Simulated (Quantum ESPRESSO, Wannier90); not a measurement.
# Wannierisation of MoSe$_{2}$ monolayer

```xyz
3
Lattice="3.3260 0.0000 0.0000 -1.6630 2.8804 0.0000 0.0000 0.0000 17.3061" Properties=species:S:1:pos:R:3 pbc="T T F"
Mo     0.0000     0.0000     0.0000
Se    -1.6630     0.9601    -1.6530
Se    -1.6630     0.9601     1.6530
```

Structure: Materials Project mp-1018807, symmetrised, not relaxed again. Computed values, not measurements, from PBEsol: Quantum ESPRESSO (norm-conserving PseudoDojo potentials, cutoff 69 Ry, no spin polarisation, no spin-orbit coupling) on a Γ-centred 12×12×1 mesh, then Wannier90. Density: 12×12×1 mesh, cold smearing 0.01 Ry. The layer is cut from the bulk entry, unrelaxed, and repeats every 17.3 Å along c. Spin-orbit coupling, left out, would split the p-like bands by a few tenths of an eV.

A tight-binding model is made by disentanglement and projection with no localisation steps (num_iter = 0), so the 11 orbitals stay atom-like: hydrogen-like Mo: d; Se: p, axes along x, y, z; frozen window up to 2.92 eV relative to the valence-band maximum. It follows pw.x to 0.6 meV rms for states up to 2.4 eV relative to the valence-band maximum. Matrix elements depend on this choice of orbitals and windows.

### Question
What are the on-site energies relative to the valence-band maximum, and how fast do the hoppings decay?

### Answer
| atom | orbitals | energy (eV) |
|---|---|---|
| Mo1 | dz2 | -0.28 |
| Mo1 | dxz dyz | 0.57 |
| Mo1 | dx2-y2 dxy | -0.12 |
| Se2 | pz | -1.56 |
| Se2 | px py | -1.34 |
| Se3 | pz | -1.56 |
| Se3 | px py | -1.34 |

```json
[
 {"distance of the centres (Å)": "2–3", "largest modulus (eV)": "1.4"},
 {"distance of the centres (Å)": "3–4", "largest modulus (eV)": "1.1"},
 {"distance of the centres (Å)": "4–5", "largest modulus (eV)": "0.18"},
 {"distance of the centres (Å)": "5–6", "largest modulus (eV)": "0.059"},
 {"distance of the centres (Å)": "6–7", "largest modulus (eV)": "0.083"},
 {"distance of the centres (Å)": "7–8", "largest modulus (eV)": "0.016"},
 {"distance of the centres (Å)": "8–9", "largest modulus (eV)": "0.014"},
 {"distance of the centres (Å)": "9–10", "largest modulus (eV)": "0.016"},
 {"distance of the centres (Å)": "10–11", "largest modulus (eV)": "0.0031"},
 {"distance of the centres (Å)": "11–12", "largest modulus (eV)": "0.0032"},
 {"distance of the centres (Å)": "12–13", "largest modulus (eV)": "0.0014"}
]
```
